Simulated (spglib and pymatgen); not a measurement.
# ZnCl₂ structure problem

This cell was written in a non-standard basis with a shifted origin.

```
ZnCl2
1.0
    0.00000    -3.68538     0.00000
    3.68538     0.00000    10.88669
    0.00000     0.00000    10.88669
Cl Zn
4 2
Direct
  0.49827   0.98928   0.46705
  0.99827   0.48928   0.21333
  0.99827   0.48928   0.71333
  0.49827   0.98928   0.96705
  0.99827   0.98928   0.09019
  0.49827   0.48928   0.09019
```

Question: What is the symmetry of this crystal? Give space group, standard cell and sites.

Answer: Tetragonal, point group 4/mmm, Pearson symbol tP6; the primitive cell holds 6 atoms. Sites, in one of the equivalent choices of origin:

Space group P4₂/nmc, origin choice 1 (No. 137); a = 3.685 Å, b = 3.685 Å, c = 10.887 Å, α = 90.00°, β = 90.00°, γ = 90.00°

```json
[
 {"atom": "Zn", "site": "2a", "symmetry": "-4m2", "x": "0.0000", "y": "0.0000", "z": "0.0000"},
 {"atom": "Cl", "site": "4d", "symmetry": "2mm.", "x": "0.5000", "y": "0.0000", "z": "0.1231"}
]
```

The structure is the DFT-relaxed one (GGA, GGA+U or r2SCAN) of Materials Project entry mp-567279. Analysis: spglib and pymatgen, 0.01 Å.
